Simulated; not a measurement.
A scan (energy against volume; even scaling of the relaxed cell, symmetry kept) gave these values. All values below come from r2SCAN (plane waves to 500 eV, PAW, scalar-relativistic).

The bulk modulus B₀ (third-order Birch-Murnaghan fit) is 129 GPa and the pressure derivative B₀′ (fit) is 4.3. The equilibrium volume of the fit comes out as 18.71 Å³/atom.

Task: Of these crystals, all scanned alike, which one is it?
A) GaAs (zinc blende)
B) hypothetical WGe₂ (fluorite type, space group Fm-3m)
C) Cs₂AgBiBr₆ (double-perovskite type, space group Fm-3m)

Result: B, hypothetical WGe₂ (fluorite type, space group Fm-3m). The others have, for the bulk modulus: GaAs 72.2 GPa, Cs2AgBiBr6 24.4 GPa

All were relaxed with their symmetry unable to fall. Spin-orbit coupling is left out. WGe2 is run without spin polarisation. WGe2 was placed on the fluorite prototype; in this space group it isn't among the measured cells at hand, so it is a hypothetical phase, unless it forms under other conditions.

(Under strain, the slope of the energy per volume gives the stress and its curvature an elastic modulus.)
